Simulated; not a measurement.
Consider the following.

CoPdN$_{2}$:
```cif
data_CoN2Pd
_chemical_formula_sum 'Co1 Pd1 N2'
_space_group_name_H-M_alt 'P 1'
_space_group_IT_number 1
_cell_length_a 6.18255
_cell_length_b 6.18255
_cell_length_c 6.18255
_cell_angle_alpha 25.674
_cell_angle_beta 25.674
_cell_angle_gamma 25.674
loop_
_space_group_symop_operation_xyz
  'x, y, z'
loop_
_atom_site_label
_atom_site_type_symbol
_atom_site_fract_x
_atom_site_fract_y
_atom_site_fract_z
_atom_site_occupancy
Co1 Co 0.50000 0.50000 0.50000 1
Pd1 Pd 0.00000 0.00000 0.00000 1
N1 N 0.89120 0.89120 0.89120 1
N2 N 0.10880 0.10880 0.10880 1
```

This is the PBEsol-relaxed structure.

Problem. All from PBEsol in a plane-wave PAW code, unless another level is named. Estimate the electronic character.

Solution. metallic (no gap).

Problem. Predict the density of states at the Fermi level.

Solution. 0.98 states/eV per atom (mean over ±0.08 eV).

Problem. What about the formation energy from the elements (no fitted shifts)?

Solution. 0.34 eV/atom.

Space group R-3m. The start of the workflow was typed in or built on a structure type; neither database checked (COD, Materials Project) lists it. Its standing as an ambient phase is unchecked. The cell was relaxed with PBEsol under the symmetry of its start; whether a distortion lowers the energy is not shown. The workflow began spin-polarised and lost its moments. Its formation energy is positive at this level, so the cell may be metastable or incomplete. The references are the lowest solids computed at this level, not always the standard phases (solids in place of the gases). Scalar-relativistic: spin–orbit coupling is off unless named, which matters more the heavier the elements.

Potentials: the later of the program's two PAW sets.
